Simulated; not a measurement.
**How the functional changes PaTe (zincblende start)**

The compound was started in one structure type and brought to zero pressure at each level (plane-wave PAW code unnamed, Gaussian smearing of 0.05 eV, scalar-relativistic unless SOC, spin–orbit coupling, is named). PBE+U (3 eV): U_eff = 3 eV on Pa 5f.

The structure was built from a prototype; whether the compound forms in it isn't claimed.

The cell at PBEsol (neighbours within 15 % of each site's shortest distance, so a longer bond may be listed from one end only): Symmetry: F-43m, No. 216, cubic system. Conventional cell: a = 6.867 Å, b = 6.867 Å, c = 6.867 Å, α = 90.00°, β = 90.00°, γ = 90.00°. Pa (site symmetry -43m) is surrounded by 4 Te at 2.97 Å. Te (site symmetry -43m) has 4 Pa at 2.97 Å as nearest neighbours.

| level | cutoff (eV) | k-mesh | final group | a (Å) | V (Å³/atom) | gap (eV) | B0 (GPa) | E_f (eV/atom) | largest moment (μB) | moments |
| --- | --- | --- | --- | --- | --- | --- | --- | --- | --- | --- |
| PBEsol | 420 | 8×8×8 | F-43m | 6.867 | 40.47 | metal | – | 0.51 | 1.40 | parallel |
| PBE | 420 | 10×10×10 | F-43m | 6.992 | 42.72 | metal | – | 0.32 | 1.60 | parallel |

Problem. What does PBE+U (3 eV) (420 eV, 8×8×8 mesh) give?

Solution. final group F-43m, a (Å) 7.171, V (Å³/atom) 46.09, gap (eV) metal, largest moment (μB) 1.82, moments parallel (†).

Volumes against PBE: PBEsol −5.3 %, PBE+U (3 eV) +7.9 %. PBEsol < PBE is the usual order of volumes: a stronger gradient correction lowers the energy of inhomogeneous, expanded densities and so lengthens the bonds (here 1.8 % in length from PBEsol to PBE, a third of the change in volume). With the Hubbard U the volume changes by +7.9 %, the largest moment goes from 1.60 to 1.82 μB and no gap opens; the U localises the open shell and draws it out of the bonding, which widens the cell. A U of this size suits oxides; in a cell that is metallic at this level it probably overlocalises the f shell, so this row may be more error than cure. The formation energy spans 0.19 eV/atom over the functionals (PBE lowest, PBEsol highest); the spread holds the functional's effect on the elements as well as on the compound.

† A lower electronic state or magnetic order may exist, which would shift these entries. The magnetic order is the one that the runs kept or chose among a few; it needn't be the lowest. Spin–orbit coupling is left out, which matters for the heaviest elements here. The moments of Pa are spin moments without spin–orbit coupling; the orbital moment opposes the spin and is often the larger, so measured totals differ in size and sign. The PAW datasets were made for PBE. E_f is the formation energy from the elements run alike, at 0 K, without zero-point energy or dispersion between the molecules, chains or layers of the solid elements; it is good to about 0.01 eV/atom as a calculation, less where an element has an open f shell.

All runs used the PAW datasets of the set soft_2.

Cost: 3 timed runs behind this (inputs of 2 atoms) took 18 s to 6.4 min of wall time each, on 2 to 4 threads of Arm Neoverse V1 or Arm Neoverse V2 (where recorded). Some hosts were shared, and the program was a development build.
